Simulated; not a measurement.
A plane-wave DFT run (scalar-relativistic PAW potentials unless the input names others): input and command.

```yaml
crystal:
  lattice:
    - [3.0037011012, 0.0, 0.0]
    - [0.0, 4.650745646, 0.0]
    - [0.0, 0.0, 5.2968334331]
  atoms:
    - { symbol: Mg, position: [0.0, 0.0, 0.658007851] }
    - { symbol: Mg, position: [0.0, 0.5, 0.3224612509] }
    - { symbol: Mg, position: [0.5, 0.5, 0.8558529226] }
    - { symbol: Co, position: [0.5, 0.0, 0.1636769755], spin: 1.91 }
basis:
  ecutwfc: "400 K"
kpoints:
  mp_grid: { grid: [16, 10, 10] }
hamiltonian:
  xc: r2scan
scf:
  occupations: { method: gaussian, width: 0.1 }
  max_iter: 75
output:
  forces: true
  eigenvalues: true
  stress: true
magnetization:
  spin_polarized: true
```

```bash
dft run input.yaml --threads 4 --pin off --max-ram 10240MiB --backend cpu --events-out ev --progress --plain --runs-dir out
```

Question: Will this input run?

Answer: The program refuses it, because of a cutoff in the wrong unit (basis.ecutwfc: 500 → "400 K"). With the sound run's settings it is accepted.

Abridged log:
```
Error: inconsistent input (basis.ecutwfc, kpoints): the smallest per-k basis holds n_pw = 0 plane waves (k-point 1, counted from 0 among those solved) but the deck needs at least 25 band(s) per channel, and no run solves more bands than the smallest per-k basis has plane waves; raise basis.ecutwfc until the smallest per-k basis, which caps the automatic band count, holds at least 25 plane waves
```